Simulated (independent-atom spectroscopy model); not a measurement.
W₃N₄: neutron scattering length density

Material: W₃N₄, density 14.411 g/cm³ (from a cell in the Crystallography Open Database). Calculated from tabulated bound coherent scattering lengths (real part) and cross sections, with absorption scaled as 1/v; nuclear scattering only.

Wavelength 2.5 Å.

```
Scattering length density                                : 7.38 × 10⁻⁶ Å⁻²
Critical q                                               : 0.0193 Å⁻¹
Absorption coefficient                                   : 1.24 cm⁻¹
Incoherent coefficient                                   : 0.0984 cm⁻¹
N × coherent cross section (no crystal structure)        : 0.756 cm⁻¹
1/e length, absorption and incoherent                    : 7.47 mm
X-ray scattering length density at Cu Kα (rₑNΣf₁, Henke) : 94.6 × 10⁻⁶ Å⁻²
```
